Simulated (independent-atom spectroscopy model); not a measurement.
X-ray reflectivity of Al₂O₃ / GaN

Simulated: specular X-ray reflectivity by Parratt recursion with Névot-Croce roughness and Henke factors; no beam divergence or background; θ is the grazing angle of incidence, not 2θ. Photon energy 6930.3 eV; layers from the top.

```
layer  density (g/cm³)  thickness (nm)  roughness of its top (nm)
Al₂O₃             3.39            6.01                       0.31
  GaN             6.15       substrate                       0.33
```

(θ (°), log₁₀ R): (0.100, 0.00), (0.150, -0.01), (0.200, -0.01), (0.250, -0.02), (0.300, -0.03), (0.350, -0.05), (0.400, -0.52), (0.450, -1.68), (0.500, -2.88), (0.550, -3.49), (0.600, -2.74), (0.650, -2.51), (0.700, -2.42), (0.750, -2.41), (0.800, -2.45), (0.850, -2.51), (0.900, -2.60), (0.950, -2.72), (1.000, -2.86), (1.050, -3.04), (1.100, -3.25), (1.150, -3.50), (1.200, -3.81), (1.250, -4.21), (1.300, -4.61), (1.350, -4.64), (1.400, -4.38), (1.450, -4.16), (1.500, -4.02), (1.550, -3.93), (1.600, -3.89), (1.650, -3.89), (1.700, -3.92), (1.750, -3.97), (1.800, -4.06), (1.850, -4.17), (1.900, -4.31), (1.950, -4.49), (2.000, -4.72), (2.050, -5.01)

The reflectivity stays below one half from 0.4° on. Away from its ends the grid shows 2 minima deeper than 0.02 in log₁₀ R, and log₁₀ R is -5.0 at 2.05°.
